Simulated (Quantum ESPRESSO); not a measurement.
**Quadrupole interaction in Cs₂NaYBr₆**

```xyz
10
Lattice="0.0000 5.7560 5.7560 5.7560 0.0000 5.7560 5.7560 5.7560 0.0000" Properties=species:S:1:pos:R:3 pbc="T T T"
Cs     8.6340     8.6340     8.6340
Cs     2.8780     2.8780     2.8780
Na     5.7560     5.7560     5.7560
Y      0.0000     0.0000     0.0000
Br     2.8021     5.7560     5.7560
Br     8.7098     5.7560     5.7560
Br     5.7560     2.8021     5.7560
Br     5.7560     8.7098     5.7560
Br     5.7560     5.7560     2.8021
Br     5.7560     5.7560     8.7098
```
The geometry is a computed Materials Project entry, not a measured one. It is Cs2NaYBr6 in Fm-3m; whether this form has been observed was not checked. Stability against distortions was not tested. The run has no spin polarisation.

Principal values are ordered |Vxx| ≤ |Vyy| ≤ |Vzz|, η = (Vxx − Vyy)/Vzz, and C_Q = eQVzz/h is given by its size. Cores are frozen. Against all-electron runs on small test molecules, this scheme's |Vzz| missed by −5 % on Br.

Quadrupole moments taken as inputs (sizes, barn, from the tables of PySCF and pymatgen): ¹³³Cs 0.00343, ²³Na 0.104, ⁷⁹Br 0.313.

What do the calculations give at each independent site (field gradients by the PAW reconstruction of the field gradient on a scalar-relativistic PBE ground state (a modified build of Quantum ESPRESSO, JTH datasets), 30 Ha, k-mesh 4×4×4 through Γ)?


```json
[
 {"site": "Cs (atoms 1, 2)", "site symmetry": "-43m", "Vzz (10²¹ V/m²)": "0", "η_Q": "–", "∣C_Q∣ (MHz)": "0 (¹³³Cs)"},
 {"site": "Na (atom 3)", "site symmetry": "m-3m", "Vzz (10²¹ V/m²)": "0", "η_Q": "–", "∣C_Q∣ (MHz)": "0 (²³Na)"},
 {"site": "Y (atom 4)", "site symmetry": "m-3m", "Vzz (10²¹ V/m²)": "0", "η_Q": "–", "∣C_Q∣ (MHz)": "–"},
 {"site": "Br (atoms 5, 6, 7, 8, 9, 10)", "site symmetry": "4mm", "Vzz (10²¹ V/m²)": "10.07", "η_Q": "0.00", "∣C_Q∣ (MHz)": "76.2 (⁷⁹Br)"}
]
```
